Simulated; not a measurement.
## Computed properties of SiO₂

SiO$_{2}$:
```yaml
crystal:
  lattice:
    - [3.99110, -4.32227, 0.00000]
    - [3.99110, 4.32227, 0.00000]
    - [0.00000, 0.00000, 4.70184]
  atoms:
    - { symbol: Si, position: [0.97268, 0.65221, 0.36586] }
    - { symbol: Si, position: [0.02732, 0.34779, 0.86586] }
    - { symbol: Si, position: [0.65221, 0.97268, 0.63414] }
    - { symbol: Si, position: [0.34779, 0.02732, 0.13414] }
    - { symbol: O, position: [0.51690, 0.10232, 0.39266] }
    - { symbol: O, position: [0.48310, 0.89768, 0.89266] }
    - { symbol: O, position: [0.10232, 0.51690, 0.60734] }
    - { symbol: O, position: [0.89768, 0.48310, 0.10734] }
    - { symbol: O, position: [0.25255, 0.25255, 0.00000] }
    - { symbol: O, position: [0.74745, 0.74745, 0.50000] }
    - { symbol: O, position: [0.13974, 0.86026, 0.25000] }
    - { symbol: O, position: [0.86026, 0.13974, 0.75000] }
```

Space group C222_1 (No. 20); conventional cell a = 7.982 Å, b = 8.645 Å, c = 4.702 Å, α = β = γ = 90.00°.

Method: LDA in a plane-wave PAW code. Geometry: relaxed at this level of theory. Other levels are named where they apply.

### Cell and energy

| Quantity | Result |
|---|---|
| Volume per atom | 13.52 Å³ |
| Density | 2.46 g/cm³ |
| Formation energy from the elements (no fitted shifts) | -2.91 eV/atom |

### Electronic structure

| Property | Result |
|---|---|
| Band gap | 5.53 eV (direct) |
| Valence-band maximum | at Γ |
| Conduction-band minimum | at Γ |
| Electron effective mass | 0.52 mₑ (isotropic) |
| Hole effective mass | 1.4 along x, 4.1 along z (mₑ) |

### Mechanics

| Quantity | Value |
|---|---|
| Elastic constants (relaxed ions, GPa) | C11 = 17.5, C22 = 66.9, C33 = 136, C12 = 9.3, C13 = 10.4, C23 = 28.0, C44 = 73.7, C55 = 61.4, C66 = 31.6 |
| Mechanical stability | stable (all eigenvalues of C positive) |
| Hill bulk and shear moduli | 25.7 and 35.0 GPa |
| Young's modulus | 72.3 GPa |
| Poisson's ratio | 0.03 |
| Debye temperature from the elastic constants | 513 K |
| Piezoelectric stress constants (proper, relaxed ions, C/m²) | e14 = -0.04, e25 = -0.15, e36 = -0.09 |

### Dielectric response

| Item | Result |
|---|---|
| Electronic dielectric constant ε∞ (DFPT) | 2.33 (xx), 2.37 (yy), 2.41 (zz) |
| Static dielectric constant ε0 (ions relaxed, cell fixed) | 4.05 (xx), 4.38 (yy), 4.65 (zz) |
| Born charges (a third of the trace) | Si +3.32, O -1.72 to -1.64 e |
| Largest static χ(2) component | 0.55 pm/V |

### Phonons

| Item | Value |
|---|---|
| Highest zone-centre frequency (without LO–TO term) | 1207 cm⁻¹ |
| Zone-centre stability | no imaginary mode at Γ |
| Dynamical stability on the path | stable (no imaginary branch) |
| Zero-point energy | 103.5 meV/atom |
| Vibrational entropy at 300 K | 15.0 J/(K·mol of atoms) |

The workflow started from a Materials Project entry (that database holds measured and hypothetical structures alike); the Crystallography Open Database files this formula in space group No. 20, but the cells were not matched. It is not the phase usual at ambient conditions (space group No. 92, 152, 154). Symmetry was held in the LDA relaxation. Signs of piezoelectric constants follow the polarity of the cell as given. The references are the lowest solids computed at this level, not always the standard phases (solids in place of the gases).

Potentials: the later of the program's two PAW sets.
